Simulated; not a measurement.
hypothetical SiC (space group Pnma)

```yaml
crystal:
  lattice:
    - [5.87548, 0.00000, 0.00000]
    - [0.00000, 3.14082, 0.00000]
    - [0.00000, 0.00000, 5.19692]
  atoms:
    - { symbol: Si, position: [0.65909, 0.75000, 0.90493] }
    - { symbol: Si, position: [0.84091, 0.25000, 0.40493] }
    - { symbol: Si, position: [0.34091, 0.25000, 0.09507] }
    - { symbol: Si, position: [0.15909, 0.75000, 0.59507] }
    - { symbol: C, position: [0.32659, 0.75000, 0.89422] }
    - { symbol: C, position: [0.17341, 0.25000, 0.39422] }
    - { symbol: C, position: [0.67341, 0.25000, 0.10578] }
    - { symbol: C, position: [0.82659, 0.75000, 0.60578] }
```

E(V) scan at fixed shape, V₀ the volume above. The atoms relax within the cell's symmetry.

Calculation: PBE (plane waves to 420 eV, PAW, scalar-relativistic). k mesh 6×11×7 (Γ-centred), Fermi-Dirac smearing 0.05 eV. The energy includes the smearing's −TS. With the shape held, the modulus is that of even scaling; a crystal free to change shape is softer. SiC was placed on the given prototype; in this space group it isn't among the measured cells at hand, so it is a hypothetical phase, unless it forms under other conditions; the measured ambient cells at hand have space group No. 186 or 216. SiC was relaxed with its symmetry unable to fall. ΔE is measured from the relaxed starting cell.

```csv
V (Å³/atom),ΔE (meV/atom)
10.789,78.0
11.089,42.0
11.388,17.9
11.688,4.3
11.988,0.0
12.288,4.0
12.587,15.2
12.887,32.8
13.187,56.1
```

What is the fitted pressure derivative B₀′?

3.9.

What bulk modulus at fixed cell shape B₀ follows from a third-order Birch-Murnaghan fit?

175 GPa. Check by three points about V = 11.988 Å³/atom, step 0.300: d²E/dV² ≈ (4.3 − 2·0.0 + 4.0) meV / 0.300² = 0.0924 eV/Å⁶, and V·d²E/dV² × 160.2 = 177 GPa.

(A scan under strain: stresses follow from slopes of the energy per volume, elastic moduli from its curvatures.)
